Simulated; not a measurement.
# How far is this Si2Mo from the hull?

The calculation used an electronic-structure code, DFT PBE, scalar-relativistic, plane waves, PAW. All cells share a 420 eV cutoff and Γ-centred k meshes spaced at most about 0.3 Å⁻¹ (about 0.25 or finer for metals, 2π included). No spin polarisation.

Formation energies are uncorrected and refer to the elements' standard structures at the same level.

All energies are static (0 K, no zero-point motion).

The competitors are the elements and 5 reference phases of this chemical system (from databases or known types: Si2Mo, Si2Mo3, Si3Mo5, SiMo, SiMo3), relaxed at the same level; other known phases may be missing.

The candidate was reached from: random cell.

```
CELL_PARAMETERS angstrom
3.48900 0.00000 0.00000
0.00000 3.48900 0.00000
0.00000 0.00000 4.76086
ATOMIC_POSITIONS crystal
Si 0.00000 0.00000 0.00000
Si 0.50000 0.50000 0.50000
Mo 0.50000 0.50000 0.00000
```

Question: Where does it stand against these competitors?

Answer: Not the lowest form: another structure of the same formula lies lower. Its formation energy is 0.439 eV/atom. The lowest competing phase at this composition is this:

```tsv
phase	space group	source	share of atoms	ΔE_f (eV/atom)
Si2Mo	I4/mmm (No. 139)	COD	1.0000	-0.494
```

The candidate lies 0.93 eV/atom above this phase. The candidate matches no cell in the subsets of the Crystallography Open Database and the Materials Project at hand. The margin is far too high for a likely synthesis. Shaken at random and relaxed again it fell by 0.64 eV/atom, so it probably isn't a firm minimum.
